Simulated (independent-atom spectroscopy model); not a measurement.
Simulated ion backscattering from a thin film (Rutherford cross sections with L'Ecuyer screening, mean atomic weights, no energy loss or resonances); ideal resolution, and atoms about as light as the ion give no peak. Conditions: 2 MeV ⁴He ions, scattering angle 165°.

Question: Which composition gives this spectrum?

```tsv
energy (keV)	relative intensity
433	1.5
1716	40.4
1828	100.0
```

In this model the signal per atom, relative to the largest, is 0.00378 for the peak at 433, 0.404 for the peak at 1716, 1.00 for the peak at 1828.

A. LuB₄Rh
B. Lu₂B₆Rh₉
C. LuB₂Rh₃
D. LuBRh₃

Answer: A. Assignments: 433 B, 1716 Rh, 1828 Lu. Intensity over signal per atom gives B 1.5/0.00378 ≈ 400, Rh 40.4/0.404 ≈ 100, Lu 100.0/1.00 ≈ 100, in the ratio 4 : 1 : 1.
